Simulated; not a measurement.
Sb:
```
CELL_PARAMETERS angstrom
      3.06084     0.00000     0.00000
      0.00000     3.06084     0.00000
      0.00000     0.00000     3.06084
ATOMIC_POSITIONS crystal
  Sb 0.00000 0.00000 0.00000
```

Relaxed with PBEsol. Special points in fractions of this cell's reciprocal vectors: Γ (0.000, 0.000, 0.000); X (0.000, 0.500, 0.000); M (0.500, 0.500, 0.000); R (0.500, 0.500, 0.500).

Question: List the band energies nearest the Fermi level at these points for PBEsol (plane waves, PAW).

Answer: In eV from the Fermi level; about four levels below and three above (degenerate sets whole), none deeper than 8.9 eV; … stands for higher levels left out; points with the same levels are listed once.

```tsv
k	below	above
Γ	–	3.32 3.32 3.32
X	-5.91	5.45 5.45 9.65
M	-7.44 -3.75 -3.75	1.95 7.65 …
R	-4.38 -1.73 -1.73 -1.73	…
```

Space group Pm-3m (simple cubic). The first step of the workflow began from a Materials Project structure, measured or hypothetical; the Crystallography Open Database files this formula in space group No. 221, but the cells were not matched. It is not the phase usual at ambient conditions (space group No. 166). Symmetry was held in the PBEsol relaxation; whether a distortion lowers the energy is not shown. Scalar-relativistic: spin–orbit coupling is off unless named, which matters more the heavier the elements.

Potentials: the earlier of the program's two PAW sets. The files were generated under PBE; for other functionals the program regenerates the frozen cores, and for LDA and PBEsol the local potential too.
